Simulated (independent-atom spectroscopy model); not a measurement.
Tb₄CdPt: electron backscattering and penetration

Material: Tb₄CdPt, density 9.762 g/cm³ (from a DFT-relaxed cell). Monte Carlo simulation with 6000 electron tracks, free-atom Dirac elastic cross sections and the Joy-Luo stopping power; no straggling, secondaries or channelling.

Beam tilt 30° from the normal.

| beam (keV) | backscatter coefficient | mean exit energy / beam energy | depth holding 99 % of tracks (nm) | median deposition depth (nm) | radius holding 90 % of exits (nm) |
| --- | --- | --- | --- | --- | --- |
| 3 | 0.45 | 0.74 | 64 | 16 | 29 |
| 5 | 0.47 | 0.75 | 120 | 33 | 63 |
| 25 | 0.48 | 0.79 | 1400 | 400 | 740 |

Run: 1.1 s of CPU time on 1 thread of Intel(R) Xeon(R) Processor @ 2.60GHz (shared host), peak memory 0.87 GiB.
